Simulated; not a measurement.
**GaMo$_{3}$N, first-principles data**

GaMo3N:
```xyz
5
Lattice="4.1030 0.0000 0.0000 0.0000 4.1030 0.0000 0.0000 0.0000 4.1030" Properties=species:S:1:pos:R:3 pbc="T T T"
Ga     0.0000     0.0000     0.0000
Mo     0.0000     2.0515     2.0515
Mo     2.0515     0.0000     2.0515
Mo     2.0515     2.0515     0.0000
N      2.0515     2.0515     2.0515
```

Space group Pm-3m (No. 221), anti-perovskite; conventional cell a = 4.103 Å, b = 4.103 Å, c = 4.103 Å, α = 90.00°, β = 90.00°, γ = 90.00°.

Method: PBE (plane waves, PAW). Geometry: relaxed at this level of theory. Other levels are named where they apply.

Cell and energy:

```yaml
volume_per_atom: 13.81 Å³
density: 8.93 g/cm³
Formation energy from the elements (no fitted shifts): -0.16 eV/atom
```

Electronic structure:

```yaml
electronic_character: metallic (no gap)
Density of states at the Fermi level: 0.63 states/eV per atom (mean over ±0.08 eV)
Gap with spin–orbit coupling: none (metallic)
```

Magnetism:

```yaml
magnetic_order: non-magnetic (starting moments vanished)
```

Mechanics:

```yaml
Bulk modulus (Birch–Murnaghan fit): 242 GPa
Pressure derivative B′: 4.5
```

The start of the workflow was typed in or built on a structure type; neither database checked (COD, Materials Project) lists it. Whether it is the stable phase at ambient conditions was not checked. The PBE relaxation kept the symmetry of its start; its stability against distortions is not shown here. The workflow began spin-polarised and lost its moments. The volume moved by 15 % from the start of the relaxation. The references are the lowest solids computed at this level, not always the standard phases (solids in place of the gases). Spin–orbit coupling is left out wherever it is not named.

Potentials: the later of the program's two PAW sets.
